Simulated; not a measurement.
Relaxed-ion elastic tensor of LiNbO$_{2}$ in space group P6_3/mmc (No. 194; Li on 2a, Nb on 2d, O on 4f) in GPa (Voigt order), plane-wave PAW PBEsol; density 5.82 g/cm³, 9.41 Å³ per atom.

```
 444   120  43.5   0.0   0.0   0.0
 120   444  43.5   0.0   0.0   0.0
43.5  43.5   253   0.0   0.0   0.0
 0.0   0.0   0.0  62.2   0.0   0.0
 0.0   0.0   0.0   0.0  62.2   0.0
 0.0   0.0   0.0   0.0   0.0   162
```

**Question.** Is the crystal mechanically stable?

**Answer.** Yes: the smallest eigenvalue of C is 62.2 GPa.

**Question.** Work out the Voigt, Reuss and Hill averages.

**Answer.** K_V = 173, K_R = 155, K_H = 164; G_V = 120, G_R = 96.3, G_H = 108 GPa.

**Question.** Give Young's modulus, Poisson's ratio, Pugh's ratio and the universal anisotropy index.

**Answer.** E = 9KG/(3K + G) = 266 GPa; ν = 0.23; K/G = 1.52 (brittle by the Pugh limit of 1.75); A_U = 5G_V/G_R + K_V/K_R − 6 = 1.33.

**Question.** Estimate the sound speeds and the Debye temperature.

**Answer.** v_l = √((K + 4G/3)/ρ) = 7280 m/s, v_t = √(G/ρ) = 4310 m/s, mean 4770 m/s; Θ = (h/k)(3n/4πV)^(1/3) v_m = 673 K.

**Question.** How much does each axis shrink under pressure?

**Answer.** Linear compressibilities β_i = Σ_j S_ij (j = 1 to 3): x 1.5, y 1.5, z 3.4 per TPa.

The first step of the workflow began from a Materials Project structure, measured or hypothetical; the Crystallography Open Database files this formula in space group No. 194, but the cells were not matched. Its standing as an ambient phase is unchecked. The PBEsol relaxation kept the symmetry of its start; whether a distortion lowers the energy is not shown. The run is not spin-polarised.

Potentials: the later of the program's two PAW sets.
